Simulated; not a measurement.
Co3Ge2:
```yaml
crystal:
  lattice:
    - [3.87407, 0.00000, 0.00000]
    - [-1.93704, 3.35504, 0.00000]
    - [0.00000, 0.00000, 4.79412]
  atoms:
    - { symbol: Co, position: [0.66667, 0.33333, 0.24219] }
    - { symbol: Co, position: [0.66667, 0.33333, 0.75781] }
    - { symbol: Co, position: [0.00000, 0.00000, 0.50000] }
    - { symbol: Ge, position: [0.00000, 0.00000, 0.00000] }
    - { symbol: Ge, position: [0.33333, 0.66667, 0.50000] }
```

Relaxed with PBEsol. The run started spin-polarised and ended ferromagnetic.

### Question
Which orbitals make up the states near the Fermi level in plane-wave PAW PBEsol?

### Answer
Within 0.5 eV of the Fermi level: Co 3d 88 %, Ge 4p 7 %. Projections are on Löwdin-orthogonalised atomic valence shells; empty p or d shells of many metals are not among them.

### Question
Tabulate the density of states.

### Answer
States/eV per cell of 5 atoms, in 0.25 eV bins, energy from the Fermi level.

| E (eV) | total | Co 3d | Ge 4p | Co 4s |
|---|---|---|---|---|
| -7.85 | 0.07 | 0.01 | 0.00 | 0.00 |
| -7.60 | 0.00 | 0.00 | 0.00 | 0.00 |
| -7.35 | 0.00 | 0.00 | 0.00 | 0.00 |
| -7.10 | 0.00 | 0.00 | 0.00 | 0.00 |
| -6.85 | 0.00 | 0.00 | 0.00 | 0.00 |
| -6.60 | 0.32 | 0.03 | 0.18 | 0.08 |
| -6.35 | 1.04 | 0.16 | 0.56 | 0.22 |
| -6.10 | 2.01 | 0.40 | 0.99 | 0.39 |
| -5.85 | 1.26 | 0.29 | 0.63 | 0.19 |
| -5.60 | 1.28 | 0.34 | 0.66 | 0.15 |
| -5.35 | 2.21 | 0.63 | 1.17 | 0.25 |
| -5.10 | 2.04 | 0.68 | 0.98 | 0.21 |
| -4.85 | 2.07 | 0.80 | 0.90 | 0.21 |
| -4.60 | 2.65 | 1.20 | 1.07 | 0.21 |
| -4.35 | 3.05 | 1.63 | 1.13 | 0.18 |
| -4.10 | 3.50 | 1.94 | 1.28 | 0.19 |
| -3.85 | 3.23 | 1.91 | 1.06 | 0.19 |
| -3.60 | 4.19 | 2.85 | 1.10 | 0.17 |
| -3.35 | 4.57 | 3.06 | 1.29 | 0.13 |
| -3.10 | 4.90 | 3.34 | 1.32 | 0.11 |
| -2.85 | 6.14 | 4.68 | 1.20 | 0.09 |
| -2.60 | 8.08 | 6.81 | 0.92 | 0.13 |
| -2.35 | 8.49 | 7.20 | 0.94 | 0.11 |
| -2.10 | 8.55 | 7.47 | 0.69 | 0.15 |
| -1.85 | 6.25 | 5.49 | 0.50 | 0.06 |
| -1.60 | 5.90 | 5.25 | 0.43 | 0.07 |
| -1.35 | 3.89 | 3.47 | 0.26 | 0.06 |
| -1.10 | 7.87 | 7.35 | 0.29 | 0.06 |
| -0.85 | 9.65 | 8.95 | 0.34 | 0.08 |
| -0.60 | 7.65 | 6.92 | 0.40 | 0.08 |
| -0.35 | 7.92 | 7.24 | 0.36 | 0.08 |
| -0.10 | 5.60 | 4.95 | 0.41 | 0.07 |
| 0.15 | 4.56 | 3.89 | 0.46 | 0.07 |
| 0.40 | 4.23 | 3.53 | 0.47 | 0.07 |
| 0.65 | 3.06 | 2.28 | 0.57 | 0.06 |
| 0.90 | 2.38 | 1.58 | 0.58 | 0.05 |
| 1.15 | 1.96 | 1.14 | 0.58 | 0.05 |
| 1.40 | 2.09 | 1.15 | 0.65 | 0.05 |
| 1.65 | 1.54 | 0.75 | 0.55 | 0.04 |
| 1.90 | 2.01 | 0.85 | 0.74 | 0.06 |
| 2.15 | 2.14 | 0.84 | 0.82 | 0.07 |
| 2.40 | 1.80 | 0.66 | 0.73 | 0.07 |
| 2.65 | 1.29 | 0.42 | 0.57 | 0.05 |
| 2.90 | 1.61 | 0.47 | 0.78 | 0.08 |
| 3.15 | 2.07 | 0.57 | 1.05 | 0.11 |
| 3.40 | 1.96 | 0.50 | 1.01 | 0.12 |
| 3.65 | 1.39 | 0.32 | 0.77 | 0.08 |
| 3.90 | 1.35 | 0.27 | 0.74 | 0.10 |
| 4.15 | 1.58 | 0.32 | 0.86 | 0.14 |
| 4.40 | 1.76 | 0.36 | 1.00 | 0.15 |
| 4.65 | 1.85 | 0.35 | 1.10 | 0.15 |

Space group P-6m2. The first step of the workflow began from a Materials Project structure, measured or hypothetical; the Crystallography Open Database copy checked does not list it. Its standing as an ambient phase is unchecked. Symmetry was held in the PBEsol relaxation; whether a distortion lowers the energy is not shown. Magnetic state: ferromagnetic, chosen from 4 collinear starts compared on coarse meshes (ties went to the first, and starts can fall back to one state), not a proven ground state. Scalar-relativistic: spin–orbit coupling is off unless named, which matters more the heavier the elements.

Potentials: the later of the program's two PAW sets.
